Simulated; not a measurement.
Input:

AlRh:
```cif
data_AlRh
_chemical_formula_sum 'Al1 Rh1'
_space_group_name_H-M_alt 'Pm-3m'
_space_group_IT_number 221
_space_group_name_Hall '-P 4 2 3'
_cell_length_a 3.00076
_cell_length_b 3.00076
_cell_length_c 3.00076
_cell_angle_alpha 90.000
_cell_angle_beta 90.000
_cell_angle_gamma 90.000
loop_
_atom_site_label
_atom_site_type_symbol
_atom_site_symmetry_multiplicity
_atom_site_Wyckoff_symbol
_atom_site_fract_x
_atom_site_fract_y
_atom_site_fract_z
_atom_site_occupancy
Al1 Al 1 b 0.50000 0.50000 0.50000 1
Rh1 Rh 1 a 0.00000 0.00000 0.00000 1
```

This is the PBE-relaxed structure.

### Question
All from the unnamed program at the PBE level (PAW), unless another level is named. Predict the formation energy from the elements (no fitted shifts).

### Answer
-1076 meV/atom.

### Question
Predict the density of states at the Fermi level.

### Answer
0.23 states/eV per atom (mean over ±0.08 eV).

### Question
Predict the gap with spin–orbit coupling.

### Answer
none (metallic).

A made-up cell: these elements were put on the sites of a structure type; the Crystallography Open Database copy checked does not list it. Its standing as an ambient phase is unchecked. The PBE relaxation kept the symmetry of its start; its stability against distortions is not shown here. No spin polarisation was allowed. The references are the lowest solids computed at this level, not always the standard phases. Scalar-relativistic: spin–orbit coupling is off unless named, which matters more the heavier the elements.

Potentials: the earlier of the program's two PAW sets.
